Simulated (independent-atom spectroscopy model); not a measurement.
Simulated ion backscattering from a thin film (Rutherford cross sections with L'Ecuyer screening, mean atomic weights, no energy loss or resonances); ideal resolution, and atoms about as light as the ion give no peak. Conditions: 1 MeV ⁴He ions, scattering angle 170°.

Problem. Every element of the compound shows at least one peak. Which elements are present, and in what ratio?

```csv
energy (keV),relative intensity
253,4.0
362,55.0
597,30.3
665,49.1
763,100.0
```

In this model the signal per atom, relative to the largest, is 0.0398 for the peak at 253, 0.0785 for the peak at 362, 0.303 for the peak at 597, 0.491 for the peak at 665, 1.00 for the peak at 763.

Solution. KCoPCO₇. Assignments: 253 C, 362 O, 597 P, 665 K, 763 Co. Intensity over signal per atom gives C 4.0/0.0398 ≈ 100, O 55.0/0.0785 ≈ 700, P 30.3/0.303 ≈ 100, K 49.1/0.491 ≈ 100, Co 100.0/1.00 ≈ 100, in the ratio 1 : 7 : 1 : 1 : 1.
